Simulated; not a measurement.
Question: Each is relaxed and computed with an electronic-structure code at the r²SCAN level (PAW). Which is the only one with a gap?
A) TiC, rock salt
B) Nb2GaC, P6_3/mmc (Nb on 4f, Ga on 2d, C on 2a)
C) CaC2, C2/c (Ca on 4e, C on 8f)
D) WC, P-6m2 (W on 1a, C on 1f)

Answer: C, CaC2, C2/c (Ca on 4e, C on 8f). CaC2: gap 2.31 eV (indirect); Nb2GaC: metal; WC: metal; TiC: metal. Standing as an ambient phase not checked: CaC2, C2/c (Ca on 4e, C on 8f); Nb2GaC, P6_3/mmc (Nb on 4f, Ga on 2d, C on 2a). All cells were relaxed under the symmetry of their starts (and spin orders); stability against distortions was not tested throughout. Rows with no word on spin ran without spin polarisation. Scalar-relativistic: spin–orbit coupling is off unless named, which matters more the heavier the elements.

Potentials: the later of the program's two PAW sets.
